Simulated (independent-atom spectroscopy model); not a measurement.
X-ray reflectivity of HfO₂ / B₄C / SrTiO₃

Calculated: specular X-ray reflectivity by Parratt recursion with Névot-Croce roughness and Henke factors; no beam divergence or background; θ is the grazing angle of incidence, not 2θ. Photon energy 8047.8 eV; layers from the top.

```
 layer  density (g/cm³)  thickness (nm)  roughness of its top (nm)
  HfO₂             8.97            17.4                       0.71
   B₄C             2.32            6.45                       0.11
SrTiO₃             5.12       substrate                        0.4
```

(θ (°), log₁₀ R): (0.090, -0.01), (0.130, -0.02), (0.170, -0.03), (0.210, -0.04), (0.250, -0.05), (0.290, -0.07), (0.330, -0.11), (0.370, -0.18), (0.410, -0.44), (0.450, -1.80), (0.490, -1.16), (0.530, -1.11), (0.570, -1.55), (0.610, -2.51), (0.650, -2.33), (0.690, -2.11), (0.730, -2.11), (0.770, -2.19), (0.810, -2.46), (0.850, -3.34), (0.890, -3.34), (0.930, -2.56), (0.970, -2.41), (1.010, -2.59), (1.050, -3.18), (1.090, -3.89), (1.130, -3.11), (1.170, -2.92), (1.210, -3.04), (1.250, -3.46), (1.290, -4.45), (1.330, -4.90), (1.370, -4.08), (1.410, -3.80), (1.450, -3.68), (1.490, -3.71), (1.530, -3.96), (1.570, -4.36), (1.610, -4.13), (1.650, -3.79)

The reflectivity stays below one half from 0.41° on. Away from its ends the grid shows 6 minima deeper than 0.02 in log₁₀ R, and log₁₀ R is -3.8 at 1.65°.
